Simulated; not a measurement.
AlN (P6_3mc), relaxed with r²SCAN (plane waves, PAW): a = b = 3.0972 Å, c = 10.0339 Å, α = β = 90.00°, γ = 120.00°.

| Item | Result |
|---|---|
| gap (eV) | 4.67 |
| B₀ by P(V) fit (GPa) | 210 |

Question: The same phase is relaxed and computed with HSE06 in the same code. What are the cell and these values now?

Answer: a = 3.0947 Å, b = 3.0947 Å, c = 10.0203 Å, α = 90.00°, β = 90.00°, γ = 120.00°.

* **gap (eV)**: 5.31
* **B₀ by P(V) fit (GPa)**: 212

Not the usual ambient phase: AlN, P6_3mc (Al on 2a, Al on 2b, N on 2a, N on 2b). All cells were relaxed under the symmetry of their starts (and spin orders); stability against distortions was not tested throughout.

Potentials: the later of the program's two PAW sets.

The program is a plane-wave DFT code.
